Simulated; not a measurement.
TiPbO3 (cubic perovskite)

```
CELL_PARAMETERS angstrom
      3.96654     0.00000     0.00000
      0.00000     3.96654     0.00000
      0.00000     0.00000     3.96654
ATOMIC_POSITIONS crystal
  Pb 0.00000 0.00000 0.00000
  Ti 0.50000 0.50000 0.50000
  O  0.00000 0.50000 0.50000
  O  0.50000 0.50000 0.00000
  O  0.50000 0.00000 0.50000
```

Equation-of-state scan: isotropic scaling of the cell above, V₀ being its volume. Symmetry pins the atoms to their sites.

These are PBE (plane waves to 420 eV, PAW, scalar-relativistic) values and carry that method's errors. k mesh 8×8×8 (Γ-centred), Fermi-Dirac smearing 0.05 eV. Energies are smeared free energies. Compression counts positive. Spin-orbit coupling is left out, though Pb is heavy. The PAW data are the program's earlier set. This is a high-temperature form of TiPbO3. TiPbO3 is run without spin polarisation. TiPbO3 was relaxed with its symmetry unable to fall. ΔE is measured from the relaxed starting cell.

| V (Å³/atom) | ΔE (meV/atom) |
|---|---|
| 10.484 | 236.8 |
| 10.984 | 122.5 |
| 11.483 | 50.3 |
| 11.982 | 11.6 |
| 12.481 | 0.0 |
| 12.981 | withheld |
| 13.480 | 37.5 |
| 13.979 | 78.9 |
| 14.479 | 131.5 |

Q: Fit a third-order Birch-Murnaghan form (E₀, V₀, B₀, B₀′ free) to the given rows and predict ΔE at V = 12.981.

A: Least squares on the 8 given rows: ΔE = E₀ + (9V₀B₀/16)·y²·[2 + (B₀′ − 4)y], y = (V₀/V)^(2/3) − 1, with V₀ = 12.482 Å³/atom, B₀ = 172.8 GPa (160.2 GPa = 1 eV/Å³; the term in eV is multiplied by 1000), B₀′ = 4.45, E₀ = 0.05 meV/atom; root-mean-square residual 0.09 meV/atom. At 12.981 the fit gives 10.1 meV/atom; the calculation gives 10.0 meV/atom, so the interpolation is off by 0.1 (+1.0 %). For the pressure the fit gives -6.2 GPa against the computed -6.2 GPa.

(A scan under strain: stresses follow from slopes of the energy per volume, elastic moduli from its curvatures.)
